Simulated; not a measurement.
Input file for the program:

Input:
```yaml
crystal:
  lattice:
    - [1.4313590072, 0.8263955081, 5.948206941]
    - [-1.4313590072, 0.8263955081, 5.948206941]
    - [0.0, -1.6527910162, 5.948206941]
  atoms:
    - { symbol: Co, position: [0.5, 0.5, 0.5] }
    - { symbol: Pd, position: [0.0, 0.0, 0.0] }
    - { symbol: O, position: [0.8871513271, 0.8871513271, 0.8871513271] }
    - { symbol: O, position: [0.1128486729, 0.1128486729, 0.1128486729] }
kpoints:
  mp_grid: { grid: [16, 16, 16] }
basis: { xc_grid: 2 }
hamiltonian:
  xc: pbe
  pseudopotentials: { paw: { folder: ./paw }, kind: paw }
scf:
  occupations: { method: gaussian, width: 0.05 }
relax:
  f_tol: 0.01
  max_steps: 60
  cell: { stress_tol: 0.03 }
output: { eigenvalues: true }
```

Output (shortened):

```
basis.fft_grid_basis auto: the FFT boxes are laid along the combinations [[1, 0, -1], [0, 1, -1], [0, 0, 1]] of the cell's own vectors, 2.863, 2.863 and 6.174 …
Pseudopotential: Co, paw, valence charge 17
Pseudopotential: Pd, paw, valence charge 18
Pseudopotential: O, paw, valence charge 6
Functional definition: PBE
Crystal: 4 atoms, lattice volume = 42.216 Å³
Basis set: ecut = 420 eV, 829 PW (Γ), FFT grids on a1−a3, a2−a3, a3, exchange–correlation on 40×40×90 points (8 copies of the dense FFT grid, shifted against one another)
Bands: 29, of which v1, the nominal top of the filled ones, is band 24 counted from 1 (23 counted from 0)
Symmetry: 12 space group operations
Space group: R-3m (ITA 166), of the structure as read, at distance tolerance 3.5e-5 Å
k-points: 417 of 4096
SCF iter   1: F=—  HF=-13241.411317 eV  |F-HF|=—  |Δ(HF+E_count)|=         —  Δρ=5.67e-1  dr2=2.13e2  ethr=3.10e-3  ⟨swp⟩=5.5  Hψ=42770  notcnv=0
preconditioner: auto → Kerker (q_TF=auto, 2.778 Å⁻¹)
SCF iter   2: F=—  HF=-13236.141800 eV  |F-HF|=—  |Δ(HF+E_count)|=    5.27e0  Δρ=3.15e-1  dr2=2.60e1  ethr=3.10e-3  ⟨swp⟩=4.0  Hψ=31249  notcnv=0  defer=491
SCF iter   3: F=—  HF=-13232.590180 eV  |F-HF|=—  |Δ(HF+E_count)|=    3.55e0  Δρ=7.78e-2  dr2=9.16e-1  ethr=3.10e-3  ⟨swp⟩=3.9  Hψ=29016  notcnv=0  defer=467
SCF iter   4: F=—  HF=-13232.407693 eV  |F-HF|=—  |Δ(HF+E_count)|=   1.82e-1  Δρ=2.82e-2  dr2=6.14e-1  ethr=1.95e-3  ⟨swp⟩=3.0  Hψ=27122  notcnv=0  defer=532
SCF iter   5: F=—  HF=-13232.381729 eV  |F-HF|=—  |Δ(HF+E_count)|=   2.60e-2  Δρ=1.06e-2  dr2=1.07e-1  ethr=1.31e-3  ⟨swp⟩=2.0  Hψ=12780  notcnv=0  defer=532
SCF iter   6: F=—  HF=-13232.371362 eV  |F-HF|=—  |Δ(HF+E_count)|=   1.04e-2  Δρ=6.47e-3  dr2=1.91e-2  ethr=2.27e-4  ⟨swp⟩=2.0  Hψ=17057  notcnv=0  defer=541
SCF iter   7: F=—  HF=-13232.370742 eV  |F-HF|=—  |Δ(HF+E_count)|=   6.21e-4  Δρ=3.86e-3  dr2=1.62e-2  ethr=4.06e-5  ⟨swp⟩=2.0  Hψ=12732  notcnv=0  defer=541
SCF iter   8: F=—  HF=-13232.369417 eV  |F-HF|=—  |Δ(HF+E_count)|=   1.33e-3  Δρ=1.94e-3  dr2=4.15e-3  ethr=3.45e-5  ⟨swp⟩=1.0  Hψ=11552  notcnv=0  defer=541
SCF iter  13: F=-13232.368739 eV  HF=-13232.368739 eV  |F-HF|=2.06e-8  |Δ(HF+E_count)|=   8.44e-8  Δρ=1.20e-5  dr2=4.09e-8  ethr=2.13e-10  ⟨swp⟩=8.4  Hψ=57581  notcnv=0
SCF 1 converged in 13 iterations: F = -13232.368739 eV  dr2 = 4.09e-8
relax step   1: F+E_penalty+E_count = -13232.36873877 eV  Δ(F+E_penalty+E_count) = +0.000e0 eV  max|allowed force component| = 1.145e-2 eV/Å  Δτ_max = 0.0000 Å  P = -0.161 GPa  Ω = 42.216 Å³  (13 SCF iters, dr2 threshold 1.00e-7 eV, accepted)
Crystal: 4 atoms, lattice volume = 42.192 Å³
iter 1 solved again at ethr=1.67e-7 eV; its pass at ethr=3.10e-3 eV (dr2=7.87e-5 eV) is discarded
SCF iter   1: F=—  HF=-13232.368922 eV  |F-HF|=—  |Δ(HF+E_count)|=         —  Δρ=3.49e-4  dr2=7.86e-5  ethr=1.67e-7  ⟨swp⟩=1.0  Hψ=43161  notcnv=0
preconditioner: auto → none
SCF iter   2: F=—  HF=-13232.368827 eV  |F-HF|=—  |Δ(HF+E_count)|=   9.48e-5  Δρ=1.25e-4  dr2=1.43e-5  ethr=1.67e-7  ⟨swp⟩=1.0  Hψ=12093  notcnv=0
SCF iter   3: F=—  HF=-13232.368826 eV  |F-HF|=—  |Δ(HF+E_count)|=   1.32e-6  Δρ=4.13e-5  dr2=9.08e-7  ethr=3.04e-8  ⟨swp⟩=1.0  Hψ=12093  notcnv=0
iter 4 did not close the SCF: its close was put off for the readings that it lacked (scf_convergence_deferred on its scf_iter line)
SCF iter   4: F=-13232.368826 eV  HF=-13232.368826 eV  |F-HF|=6.86e-9  |Δ(HF+E_count)|=   8.28e-8  Δρ=7.38e-6  dr2=1.22e-8  ethr=1.93e-9  ⟨swp⟩=1.0  Hψ=12107  notcnv=0
iter 5 did not close the SCF: its close was put off for the readings that it lacked (scf_convergence_deferred on its scf_iter line)
SCF iter   5: F=-13232.368826 eV  HF=-13232.368826 eV  |F-HF|=3.49e-10  |Δ(HF+E_count)|=  9.62e-10  Δρ=2.04e-6  dr2=1.01e-9  ethr=2.61e-11  ⟨swp⟩=2.0  Hψ=19740  notcnv=0
SCF iter   6: F=-13232.368826 eV  HF=-13232.368826 eV  |F-HF|=7.28e-12  |Δ(HF+E_count)|=  1.13e-10  Δρ=4.03e-7  dr2=2.59e-11  ethr=2.15e-12  ⟨swp⟩=1.0  Hψ=34193  notcnv=0
SCF 2 converged in 6 iterations: F = -13232.368826 eV  dr2 = 2.59e-11
relax step   2: F+E_penalty+E_count = -13232.36882572 eV  Δ(F+E_penalty+E_count) = -8.695e-5 eV  max|allowed force component| = 3.706e-3 eV/Å  Δτ_max = 0.0004 Å  P = -0.052 GPa  Ω = 42.192 Å³  energy of the carried Pulay correction = +6.546e-5 eV  (6 SCF …
Crystal: 4 atoms, lattice volume = 42.181 Å³
iter 1 solved again at ethr=3.82e-8 eV; its pass at ethr=3.10e-3 eV (dr2=1.80e-5 eV) is discarded
SCF iter   1: F=—  HF=-13232.368948 eV  |F-HF|=—  |Δ(HF+E_count)|=         —  Δρ=1.63e-4  dr2=1.80e-5  ethr=3.82e-8  ⟨swp⟩=1.0  Hψ=43161  notcnv=0
preconditioner: auto → none
SCF iter   2: F=—  HF=-13232.368857 eV  |F-HF|=—  |Δ(HF+E_count)|=   9.03e-5  Δρ=6.05e-5  dr2=3.42e-6  ethr=3.82e-8  ⟨swp⟩=1.0  Hψ=12093  notcnv=0
SCF iter   3: F=—  HF=-13232.368857 eV  |F-HF|=—  |Δ(HF+E_count)|=   3.12e-7  Δρ=1.86e-5  dr2=1.82e-7  ethr=7.28e-9  ⟨swp⟩=1.0  Hψ=12093  notcnv=0
iter 4 did not close the SCF: its close was put off for the readings that it lacked (scf_convergence_deferred on its scf_iter line)
SCF iter   4: F=-13232.368857 eV  HF=-13232.368857 eV  |F-HF|=1.51e-9  |Δ(HF+E_count)|=   1.63e-8  Δρ=3.57e-6  dr2=2.63e-9  ethr=3.87e-10  ⟨swp⟩=1.1  Hψ=12593  notcnv=0
iter 5 did not close the SCF: its close was put off for the readings that it lacked (scf_convergence_deferred on its scf_iter line)
SCF iter   5: F=-13232.368857 eV  HF=-13232.368857 eV  |F-HF|=6.91e-11  |Δ(HF+E_count)|=  1.69e-10  Δρ=9.27e-7  dr2=2.02e-10  ethr=5.59e-12  ⟨swp⟩=2.0  Hψ=19806  notcnv=0
SCF iter   6: F=-13232.368857 eV  HF=-13232.368857 eV  |F-HF|=1.82e-12  |Δ(HF+E_count)|=  2.18e-11  Δρ=2.04e-7  dr2=7.04e-12  ethr=1.00e-12  ⟨swp⟩=1.2  Hψ=28440  notcnv=0
SCF 3 converged in 6 iterations: F = -13232.368857 eV  dr2 = 7.04e-12
relax step   3: F+E_penalty+E_count = -13232.36885693 eV  Δ(F+E_penalty+E_count) = -3.121e-5 eV  max|allowed force component| = 5.701e-5 eV/Å  Δτ_max = 0.0002 Å  P = +0.000 GPa  Ω = 42.181 Å³  energy of the carried Pulay correction = +9.386e-5 eV  (6 SCF …
Crystal: 4 atoms, lattice volume = 42.181 Å³
iter 1 solved again at ethr=5.28e-8 eV; its pass at ethr=3.10e-3 eV (dr2=2.48e-5 eV) is discarded
SCF iter   1: F=—  HF=-13232.368855 eV  |F-HF|=—  |Δ(HF+E_count)|=         —  Δρ=9.34e-6  dr2=1.03e-8  ethr=5.28e-8  ⟨swp⟩=3.1  Hψ=76001  notcnv=0
preconditioner: auto → none
SCF iter   2: F=—  HF=-13232.368766 eV  |F-HF|=—  |Δ(HF+E_count)|=   8.93e-5  Δρ=5.25e-6  dr2=4.62e-9  ethr=2.18e-11  ⟨swp⟩=3.1  Hψ=27901  notcnv=0
SCF iter   3: F=—  HF=-13232.368766 eV  |F-HF|=—  |Δ(HF+E_count)|=  7.82e-11  Δρ=3.03e-6  dr2=9.93e-10  ethr=9.83e-12  ⟨swp⟩=1.4  Hψ=12275  notcnv=0
SCF iter   4: F=—  HF=-13232.368766 eV  |F-HF|=—  |Δ(HF+E_count)|=  6.09e-10  Δρ=5.72e-7  dr2=9.44e-11  ethr=2.11e-12  ⟨swp⟩=2.2  Hψ=15668  notcnv=0
iter 5 did not close the SCF: its close was put off for the readings that it lacked (scf_convergence_deferred on its scf_iter line)
SCF iter   5: F=-13232.368766 eV  HF=-13232.368766 eV  |F-HF|=3.64e-12  |Δ(HF+E_count)|=  1.64e-11  Δρ=1.39e-7  dr2=2.98e-12  ethr=1.00e-12  ⟨swp⟩=1.8  Hψ=12650  notcnv=0
SCF iter   6: F=-13232.368766 eV  HF=-13232.368766 eV  |F-HF|=0.00e0  |Δ(HF+E_count)|=    0.00e0  Δρ=6.26e-8  dr2=4.86e-13  ethr=1.00e-12  ⟨swp⟩=3.9  Hψ=47412  notcnv=0
SCF 4 converged in 6 iterations: F = -13232.368766 eV  dr2 = 4.86e-13
relax step   4: F+E_penalty+E_count = -13232.36876574 eV  Δ(F+E_penalty+E_count) = +9.118e-5 eV  max|allowed force component| = 5.449e-5 eV/Å  Δτ_max = 0.0000 Å  P = -0.003 GPa  Ω = 42.181 Å³  stress off target by 1.24e-2 GPa  SCF on the basis re-selected at …
basis re-selected at this cell: Δ(F+E_penalty+E_count) = +9.118e-5 eV, ΔP = -0.003 GPa vs the last step
the relaxation is at rest under the 12 symmetry operations that the run kept from its start: a minimum is not shown …
SCF converged after 6 iterations
Free energy (F): -13232.368766 eV
Harris-Foulkes:  -13232.368766 eV  (|F-HF|=0.00e0)
Internal energy: -13232.368398 eV  (E = F + TS)
E sigma→0 (E₀):  -13232.368582 eV
Entropy (-TS):   -0.000367 eV (-0.092 meV/atom)
Fermi energy:    14.290383 eV
--- Per-component energies (eV) ---
  E_band       = -516.263124
  E_kinetic    = 1073.648947
  E_local      = -5991.023812  (includes V_loc(G=0)·N_el)
  E_nonlocal   = 910.754723
  E_hartree    = 2513.764225
  E_xc         = -371.688590
  E_vxc        = -473.725794  (∫ρ·V_xc dr)
  E_paw        = -5705.682890  (= ΣΔE_a)
  E_vpaw       = -1063.447382  (= ΣTr[D̂ρ^β])
  E_aug_tail   = 0.001759  (compensation charges beyond the density's cutoff)
  E_ewald      = -5662.142760
  E_smearing   = -0.000367  (= −TS)
  E_closure    = 0.000000  (closes the sum)
  Σ components = -13232.368766   (vs F -13232.368766, Δ=0.00e0)
  [band-id]    e_kinetic+e_local+e_nonlocal+2·e_hartree+e_vxc+e_vpaw+e_augmentation_tail = -516.263109   (vs E_band -516.263124, Δ=1.51e-5)
--- Forces (eV/Å), atoms counted from 1 ---
  atom   1  Co     0.00000000     0.00000000     0.00000000
  atom   2  Pd     0.00000000     0.00000000     0.00000000
  atom   3  O      0.00000000     0.00000000     0.00005449
  atom   4  O      0.00000000     0.00000000    -0.00005449
  max |Σ_I F_I| component: 0.0 eV/Å
--- Stress (GPa, compression-positive) ---
        0.001040       0.000000       0.000000
        0.000000       0.001040       0.000000
        0.000000       0.000000      -0.012381
  P = ⅓ Tr σ = -0.0034 GPa (-0.034 kbar)
--- Band table (eV; the first three rows and the last of 417) ---
  k-point 0: bands = ["-81.2031", "-70.1707", "-44.5034", "-44.5034", "-44.4257", "-36.2721", "-35.5969", "-35.5969", "-6.6255", "-4.7472", "5.8285", "8.2035", "8.2035", "9.3133", "10.3970", "11.4424", "11.4424", "11.7627", "11.7627", "12.5692", "12.5692", …
  k-point 1: bands = ["-81.2028", "-70.1699", "-44.5059", "-44.5040", "-44.4253", "-36.2712", "-35.6046", "-35.5988", "-6.5813", "-4.7452", "5.8781", "8.0913", "8.2271", "9.3901", "10.5038", "11.1905", "11.2913", "11.7326", "11.8415", "12.5394", "12.5808", …
  k-point 2: bands = ["-81.2022", "-70.1677", "-44.5131", "-44.5057", "-44.4242", "-36.2686", "-35.6265", "-35.6042", "-6.4529", "-4.7401", "6.0205", "7.8345", "8.2946", "9.5529", "10.5856", "10.8191", "10.9752", "11.6467", "12.0442", "12.3691", "12.5791", …
  k-point 416: bands = ["-81.2031", "-70.1707", "-44.5034", "-44.5034", "-44.4256", "-36.2722", "-35.5969", "-35.5969", "-6.4732", "-4.9921", "6.9936", "8.3044", "8.3044", "8.5760", "9.3502", "10.8425", "10.8425", "11.7721", "11.7721", "12.6853", "12.6853", …
--- Relaxed structure (3 steps of the walk, 3 accepted, 1 SCFs on fresh bases) ---
  F+E_penalty+E_count = -13232.36876574 eV   max|allowed force component| = 5.449e-5 eV/Å   (the final SCF, on the basis selected at the relaxed cell)
  cell:  # Å, volume = 42.1814 Å³
    - [1.4309968114583411, 0.8261863943049684, 5.946385991172013]
    - [-1.4309968114583411, 0.8261863943049684, 5.946385991172013]
    - [0.0, -1.6523727886099382, 5.946385991172013]
  atoms:
    - { symbol: Co, position: [0.5, 0.5, 0.5] }
    - { symbol: Pd, position: [0.0, 0.0, 0.0] }
    - { symbol: O, position: [0.887182454629415, 0.887182454629415, 0.887182454629415] }
    - { symbol: O, position: [0.11281754537058494, 0.11281754537058494, 0.11281754537058496] }
```

Cost: around 60 core-seconds (rough) on shared cores.

Symmetry was held in the PBE relaxation. The run is not spin-polarised. No Hubbard U is applied. Spin–orbit coupling is left out wherever it is not named.

Potentials: the earlier of the program's two PAW sets.

The program is a plane-wave DFT code.
